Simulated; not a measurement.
Ga:
```cif
data_Ga4
_chemical_formula_sum 'Ga4'
_space_group_name_H-M_alt 'P 1'
_space_group_IT_number 1
_cell_length_a 4.45572
_cell_length_b 4.45572
_cell_length_c 4.55670
_cell_angle_alpha 90.000
_cell_angle_beta 90.000
_cell_angle_gamma 62.397
loop_
_space_group_symop_operation_xyz
  'x, y, z'
loop_
_atom_site_label
_atom_site_type_symbol
_atom_site_fract_x
_atom_site_fract_y
_atom_site_fract_z
_atom_site_occupancy
Ga1 Ga 0.99482 0.33099 0.25000 1
Ga2 Ga 0.00518 0.66901 0.75000 1
Ga3 Ga 0.33099 0.99482 0.75000 1
Ga4 Ga 0.66901 0.00518 0.25000 1
```

Relaxed with r²SCAN.

Question: Decompose the optical modes at the zone centre into irreducible representations, and say which are infrared and Raman allowed.

Answer: Point group mmm: Γ_opt = 2Ag + Au + 2B1g + B2g + B2u + B3g + B3u. Infrared: B2u, B3u. Raman: Ag, B1g, B2g, B3g.

Question: Assign frequencies (DFPT, plane-wave PAW r²SCAN).

Answer: B1g 72, Au 77, B2g 91, Ag 95, B1g 161, B3g 186, B3u 192, B2u 219, Ag 246 cm⁻¹.

Subscripts of B labels follow the axes of the standard setting.

Space group Cmcm. The workflow started from a Materials Project entry (that database holds measured and hypothetical structures alike); the Crystallography Open Database files this formula in space group No. 63, but the cells were not matched. It is not the phase usual at ambient conditions (space group No. 64). The cell was relaxed with r²SCAN under the symmetry of its start; of distortions, only those at the zone centre were tested. As this level gives no gap, phonon frequencies hold no LO–TO term and depend on the k-mesh and smearing (Fermi–Dirac, 0.1 eV here).

Potentials: the earlier of the program's two PAW sets.
